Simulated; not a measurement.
Relaxed-ion elastic tensor of CaF$_{2}$ (fluorite, Fm-3m) in GPa (Voigt order), DFT-PBEsol with PAW potentials; density 3.26 g/cm³, 13.27 Å³ per atom.

```csv
,1,2,3,4,5,6
1,166,46.6,46.6,0.0,0.0,0.0
2,46.6,166,46.6,0.0,0.0,0.0
3,46.6,46.6,166,0.0,0.0,0.0
4,0.0,0.0,0.0,32.9,0.0,0.0
5,0.0,0.0,0.0,0.0,32.9,0.0
6,0.0,0.0,0.0,0.0,0.0,32.9
```

### Question
Is the crystal mechanically stable?

### Answer
Yes: the smallest eigenvalue of C is 32.9 GPa.

### Question
Work out the Voigt, Reuss and Hill averages.

### Answer
K_V = 86.4, K_R = 86.4, K_H = 86.4; G_V = 43.6, G_R = 40.1, G_H = 41.8 GPa.

### Question
Give Young's modulus, Poisson's ratio, Pugh's ratio and the universal anisotropy index.

### Answer
E = 9KG/(3K + G) = 108 GPa; ν = 0.29; K/G = 2.07 (ductile by the Pugh limit of 1.75); A_U = 5G_V/G_R + K_V/K_R − 6 = 0.44.

### Question
Estimate the sound speeds and the Debye temperature.

### Answer
v_l = √((K + 4G/3)/ρ) = 6610 m/s, v_t = √(G/ρ) = 3580 m/s, mean 4000 m/s; Θ = (h/k)(3n/4πV)^(1/3) v_m = 503 K.

### Question
Give the Zener ratio and Young's modulus along [100], [110] and [111].

### Answer
A = 2C44/(C11 − C12) = 0.55; 1/E = S11 − 2(S11 − S12 − S44/2)Γ with Γ = 0, 1/4, 1/3 gives 146, 97.2, 87.5 GPa.

The cell was relaxed with PBEsol under the symmetry of its start; phonons on a q-mesh show no instability.

Potentials: the earlier of the program's two PAW sets. The files were generated under PBE; for other functionals the program regenerates the frozen cores, and for LDA and PBEsol the local potential too.
